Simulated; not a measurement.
A relaxed structure of InP. Space group P6₃mc (No. 186), wurtzite type. All values below come from PBE (plane waves to 420 eV, PAW, scalar-relativistic).

```cif
data_In2P2
_chemical_formula_sum 'In2 P2'
_space_group_name_H-M_alt 'P 1'
_space_group_IT_number 1
_cell_length_a 4.20630
_cell_length_b 4.20630
_cell_length_c 6.90475
_cell_angle_alpha 90.000
_cell_angle_beta 90.000
_cell_angle_gamma 120.000
loop_
_space_group_symop_operation_xyz
  'x, y, z'
loop_
_atom_site_label
_atom_site_type_symbol
_atom_site_fract_x
_atom_site_fract_y
_atom_site_fract_z
_atom_site_occupancy
In1 In 0.33333 0.66667 0.00007 1
In2 In 0.66667 0.33333 0.50007 1
P1 P 0.33333 0.66667 0.37473 1
P2 P 0.66667 0.33333 0.87473 1
```

```json
{
 "volume_per_atom": "26.45 Å³",
 "shortest_distances": "In–P 2.58 Å",
 "k-mesh": "9×9×5"
}
```

No spin polarisation in the result.

The run could not lose the symmetry of its start.

The first start was generated by placing the elements on the sites of a structure type. Materials Project lists a structure of InP in the same space group, P6₃mc (No. 186); the sites were not compared with it, nor with measured phases. Known forms of InP include space group No. 216.
